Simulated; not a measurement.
Task: ZnNi (CsCl type, space group No. 221) is relaxed with r²SCAN (plane waves, PAW). What lattice parameters of the conventional cell result?

Result: a = 2.850 Å.

Space group Pm-3m (CsCl type). The workflow started from an entry of the Crystallography Open Database (COD), which files this formula under 3 space groups. Its standing as an ambient phase is unchecked. The r²SCAN relaxation kept the symmetry of its start; its stability against distortions is not shown here. Spin order of the final state: ferromagnetic, the only order run, not a proven ground state. The cell computed holds one magnetic atom, so no antiferromagnetic order was within reach. Other orbital occupations within this spin state were not tried.

Potentials: the later of the program's two PAW sets.
